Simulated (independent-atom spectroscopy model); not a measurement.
**TbB₂C₂: calculated X-ray and electron spectroscopy data**

Density 6.602 g/cm³ (from a cell in the Crystallography Open Database); formula mass 205 g/mol; mass fractions Tb 77.7 %, B 10.6 %, C 11.7 %.

**Photoelectron survey.** Peak areas are calculated for a homogeneous solid (computed cross sections, dipole angular factors, TPP-2M paths, tabulated binding energies of the elements, no chemical shifts). The TPP-2M gap parameter is set to 0, which shortens the paths if the solid is an insulator. Listed are full shells bound by more than 14 eV, with kinetic energy above 150 eV and area above 1 % of the strongest (a doublet is listed only if both partners pass the cuts on binding and kinetic energy, and then whole if its stronger partner passes 1 %); Auger lines and the 2s levels of N, O and F are left out, and shallow levels are bands in real solids.

Conditions: photon energy 1486.7 eV, 60° between source and analyser.

Peaks as binding energy (eV) (assignment, relative intensity): 22.6 (Tb 5p3/2, 4.0), 28.7 (Tb 5p1/2, 2.0), 45.6 (Tb 5s, 2.1), 150.5 (Tb 4d, 73.3), 188.0 (B 1s, 6.6), 284.1 (Tb 4p3/2, 25.6), 284.2 (C 1s, 12.8), 322.4 (Tb 4p1/2, 11.5), 396.0 (Tb 4s, 9.4), 1241.1 (Tb 3d5/2, 100.0), 1276.9 (Tb 3d3/2, 63.2).

**X-ray fluorescence.** Calculated with the Sherman equation for a thick sample under monochromatic light: primary fluorescence only, ideal detector. Only a fixed set of main lines is modelled (Kα, Kβ; from Sc Lℓ, Lη, Lα, Lβ1-4,6,15, Lγ1-3; from Gd Mα and Mβ, which are rough), and Siegbahn partners within 80 eV are merged at their weighted mean. Lines under 1 keV or 0.3 % are left out.

Conditions: 8.048 keV photons, incidence 30°, take-off 60° from the surface.

| energy (keV) | assignment | relative intensity | depth (μm) |
| --- | --- | --- | --- |
| 1.239 | Tb Mα1,2 | 1.4 | 0.70 |
| 5.546 | Tb Lℓ | 3.8 | 2.0 |
| 6.269 | Tb Lα1,2 | 100.0 | 2.2 |
| 7.116 | Tb Lβ6 | 1.1 | 2.4 |
| 7.367 | Tb Lβ2,15 | 18.7 | 2.5 |

The depth is the 1/e sampling depth of each line in this geometry.

**Photon attenuation.** Calculated by the mixture rule from the Elam, Ravel and Sieber tables (narrow beam).

```tsv
hν (keV)	μ/ρ (cm²/g)	half-value layer (mm)	photo (%)	coherent (%)	incoherent (%)
5	301.4	0.00348	98.3	1.7	0.0
8.048	240.3	0.00437	98.5	1.5	0.0
10	219.1	0.00479	98.7	1.3	0.0
20	35.72	0.0294	96.0	3.7	0.3
25.1	19.52	0.0538	94.4	5.1	0.5
40	5.705	0.184	89.1	8.9	2.0
122.1	1.536	0.683	87.5	5.3	7.2
129	1.338	0.785	86.3	5.5	8.2
150	0.9228	1.14	82.4	6.1	11.5
757	0.07552	13.9	15.3	3.5	81.2
```
